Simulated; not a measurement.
Sb2W (C2/m), relaxed with PBE (plane waves, PAW): a = 10.128 Å, b = 3.626 Å, c = 8.230 Å, α = 90.00°, β = 119.74°, γ = 90.00°.

- ΔH_f (eV/atom): 0.27

The same phase is relaxed and computed with r²SCAN in the same code. What are the cell and these values now?

a = 10.0305 Å, b = 3.6121 Å, c = 8.2228 Å, α = 90.00°, β = 119.90°, γ = 90.00°.

- ΔH_f (eV/atom): 0.28

Typed or built starts, not in the databases checked: Sb2W, C2/m (W on 4i, Sb on 4i, Sb on 4i). All cells were relaxed under the symmetry of their starts (and spin orders); stability against distortions was not tested throughout. Named crystals with no word on spin ran without spin polarisation. Spin–orbit coupling is left out wherever it is not named.

Potentials: the earlier of the program's two PAW sets. The files were generated under PBE; for other functionals the program regenerates the frozen cores, and for LDA and PBEsol the local potential too.

The program is a plane-wave DFT code.

Formation energies count from the lowest solids of the elements computed at the same level, not from gases.
